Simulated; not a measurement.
FeBiO3 (space group P4mm)

```xyz
5
Lattice="3.6974 0.0000 0.0000 0.0000 3.6974 0.0000 0.0000 0.0000 4.8000" Properties=species:S:1:pos:R:3 pbc="T T T"
Fe     0.0000     0.0000     2.3077
Bi     1.8487     1.8487     0.2190
O      0.0000     0.0000     4.1182
O      1.8487     0.0000     1.5784
O      0.0000     1.8487     1.5784
```

Equation-of-state scan: isotropic scaling of the cell above, V₀ being its volume. The atoms relax within the cell's symmetry.

Computed with PBEsol (plane waves to 420 eV, PAW, scalar-relativistic). k mesh 13×13×10 (Γ-centred), Fermi-Dirac smearing 0.05 eV. The energy includes the smearing's −TS. Stress and pressure are positive under compression. The magnetic moment changes strongly within the scan, falling steadily under compression from 4.8 μB per cell at V₀ to 3.1 μB at V/V₀ = 0.840, and nothing is fitted. FeBiO3 is run spin-polarised and with no Hubbard U. FeBiO3 was relaxed with its symmetry unable to fall. Relaxed FeBiO3 ends ferromagnetic. Spin-orbit coupling is left out, though Bi is heavy. This structure of FeBiO3 comes from the Materials Project and wasn't matched to a measured cell, so whether it has been observed is unchecked; the measured ambient cells at hand have space group No. 161. The magnetic order is the one the run started from; other orders were not tried. The zero of ΔE is the relaxed starting cell.

The scan covers V/V₀ from 0.840 to 1.160 in 9 points.

Task: What is ΔE at V/V₀ = 1.160?

Result: 70 meV/atom.

Task: What pressure does the cell carry at V/V₀ = 0.840?

Result: 17.9 GPa.

Task: What is ΔE at V/V₀ = 0.840?

Result: 108 meV/atom.

(A scan under strain: stresses follow from slopes of the energy per volume, elastic moduli from its curvatures.)
